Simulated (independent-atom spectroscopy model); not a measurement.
## Photoelectron survey of Eu₂O₃

Material: Eu₂O₃, density 8.08 g/cm³ (from a DFT-relaxed cell). Peak areas are calculated for a homogeneous solid (computed cross sections, dipole angular factors, TPP-2M paths, tabulated binding energies of the elements, no chemical shifts). The TPP-2M gap parameter is set to 0, which shortens the paths if the solid is an insulator. Listed are full shells bound by more than 14 eV, with kinetic energy above 150 eV and area above 1 % of the strongest (a doublet is listed only if both partners pass the cuts on binding and kinetic energy, and then whole if its stronger partner passes 1 %); Auger lines and the 2s levels of N, O and F are left out, and shallow levels are bands in real solids.

Conditions: photon energy 1486.7 eV, 54.7° between source and analyser.

| binding energy (eV) | assignment | relative intensity |
| --- | --- | --- |
| 22.0 | Eu 5p | 4.9 |
| 32.0 | Eu 5s | 1.7 |
| 127.7 | Eu 4d5/2 | 34.2 |
| 133.0 | Eu 4d3/2 | 23.7 |
| 257.0 | Eu 4p3/2 | 20.7 |
| 284.0 | Eu 4p1/2 | 9.5 |
| 360.0 | Eu 4s | 7.7 |
| 532.0 | O 1s | 20.1 |
| 1127.5 | Eu 3d5/2 | 100.0 |
| 1158.6 | Eu 3d3/2 | 65.6 |
